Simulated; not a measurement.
# Formation energy of PaBi in the antiNiAs structure

Level of theory: DFT, PBEsol, scalar-relativistic, collinear spin; plane waves to 420 eV with PAW datasets, Γ-centred 10×10×4 mesh, 0.05 eV Gaussian smearing; PAW files: the program's generated set soft_2.

This is a trial structure: such lanthanide and actinide compounds mostly take the rock-salt structure.

Symmetry: P6_3/mmc, No. 194, hexagonal system. Conventional cell: a = 4.035 Å, b = 4.035 Å, c = 8.337 Å, α = 90.00°, β = 90.00°, γ = 120.00°. Pa (site symmetry -6m2) has 6 Bi at 3.13 Å as nearest neighbours. Bi (site symmetry -3m) has 6 Pa at 3.13 Å as nearest neighbours. (Neighbours are counted to 15 % beyond the shortest distance.)

The elements were computed in their standard states with the same datasets, cutoff and functional (metals past bismuth relaxed, though not below 94.5 % of their measured volumes, the rest of the way estimated from pressure and bulk modulus). Absolute energies hang on the potentials; compare differences alone.

Energy of the relaxed cell (4 atoms, smearing extrapolated to zero): -51417.630 eV. Elements, in eV/atom: Pa -13466.883, Bi -12242.001.

Problem. What is the formation energy?

Solution. [-51417.630 − (2 × -13466.883 + 2 × -12242.001)] / 4 = 0.03 eV/atom, or 3 kJ per mole of atoms.

The value is for 0 K, without zero-point energy. A positive value means that this structure is unstable even against the elements at this level.

Scalar-relativistic only: spin–orbit splittings of the heavy atoms' levels are missing. The starting moments died out; a magnetic state reached from other starts isn't excluded.

Cost: 5 of the runs behind this (inputs of 4 atoms) took 28 to 36 s of wall time each (median 31 s), on 4 threads (processor not recorded). The program was a development build.
